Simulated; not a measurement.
TiPbO$_{3}$:
```cif
data_O3PbTi
_chemical_formula_sum 'Pb1 Ti1 O3'
_space_group_name_H-M_alt 'Pm-3m'
_space_group_IT_number 221
_space_group_name_Hall '-P 4 2 3'
_cell_length_a 3.93505
_cell_length_b 3.93505
_cell_length_c 3.93505
_cell_angle_alpha 90.000
_cell_angle_beta 90.000
_cell_angle_gamma 90.000
loop_
_atom_site_label
_atom_site_type_symbol
_atom_site_symmetry_multiplicity
_atom_site_Wyckoff_symbol
_atom_site_fract_x
_atom_site_fract_y
_atom_site_fract_z
_atom_site_occupancy
Pb1 Pb 1 a 0.00000 0.00000 0.00000 1
Ti1 Ti 1 b 0.50000 0.50000 0.50000 1
O1 O 3 c 0.00000 0.50000 0.50000 1
```

Relaxed with r²SCAN.

**Question.** Decompose the optical modes at the zone centre into irreducible representations, and say which are infrared and Raman allowed.

**Answer.** Point group m-3m: Γ_opt = 3T1u + T2u. Infrared: T1u. Raman: none.

**Question.** Assign frequencies (DFPT, r²SCAN in a plane-wave PAW code; without the LO–TO term).

**Answer.** T1u 172i, T1u 102, T2u 243, T1u 485 cm⁻¹.

This is a known high-temperature phase of the composition, computed here at zero pressure and temperature. The r²SCAN relaxation kept the symmetry of its start. At this level the phase is dynamically unstable (imaginary phonons). No spin polarisation was allowed. Spin–orbit coupling is left out wherever it is not named.

Potentials: the later of the program's two PAW sets.
